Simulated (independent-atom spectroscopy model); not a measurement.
**X-ray reflectivity of NbN / Sc / GaN**

Model calculation of the specular X-ray reflectivity by Parratt recursion with Névot-Croce roughness and Henke factors; no beam divergence or background; θ is the grazing angle of incidence, not 2θ. Photon energy 17479.3 eV; layers from the top.

| layer | density (g/cm³) | thickness (nm) | roughness of its top (nm) |
| --- | --- | --- | --- |
| NbN | 7.66 | 6.52 | 0.76 |
| Sc | 2.83 | 43.1 | 0.19 |
| GaN | 6.15 | substrate | 0.84 |

```
θ (°)  log₁₀ R
 0.06    -0.01
 0.07    -0.01
 0.08    -0.01
 0.09    -0.01
  0.1    -0.01
 0.11    -0.02
 0.12    -0.04
 0.13    -0.17
 0.14    -0.05
 0.15    -0.13
 0.16    -0.24
 0.17    -0.25
 0.18    -0.67
 0.19    -0.69
  0.2    -0.54
 0.21    -0.76
 0.22    -1.15
 0.23    -0.97
 0.24    -0.97
 0.25    -1.33
 0.26    -1.65
 0.27    -1.45
 0.28    -1.52
 0.29    -2.02
  0.3    -2.42
 0.31    -2.11
 0.32    -2.26
 0.33    -3.13
 0.34    -3.53
 0.35    -3.00
 0.36    -3.61
 0.37    -3.48
 0.38    -2.86
 0.39    -2.96
  0.4    -3.49
 0.41    -2.94
 0.42    -2.63
 0.43    -2.71
 0.44    -3.01
 0.45    -2.88
```

The reflectivity stays below one half from 0.18° on. Away from its ends the grid shows 9 minima deeper than 0.02 in log₁₀ R, and log₁₀ R is -2.9 at 0.45°.
